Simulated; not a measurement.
Q: Zr2Si in space group I4/mcm (No. 140; Zr on 8h, Si on 4a) is relaxed with DFT-PBE with PAW potentials. What lattice parameters of the conventional cell result?

A: a = 6.624 Å, c = 5.315 Å.

Q: Give the free coordinates with the occupied sites.

A: In one choice of origin and axes:

```tsv
atom	site	symmetry	x	y	z
Zr	8h	m.2m	0.1581	0.3419	0.0000
Si	4a	422	0.0000	0.0000	0.2500
```

Q: Is it a metal or does it have a gap at this level?

A: No gap at this level.

The workflow started from a Materials Project entry (that database holds measured and hypothetical structures alike); the Crystallography Open Database files this formula in space group No. 140, but the cells were not matched. Whether it is the stable phase at ambient conditions was not checked. The PBE relaxation kept the symmetry of its start; whether a distortion lowers the energy is not shown. No spin polarisation was allowed. Spin–orbit coupling is left out wherever it is not named.

Potentials: the earlier of the program's two PAW sets.
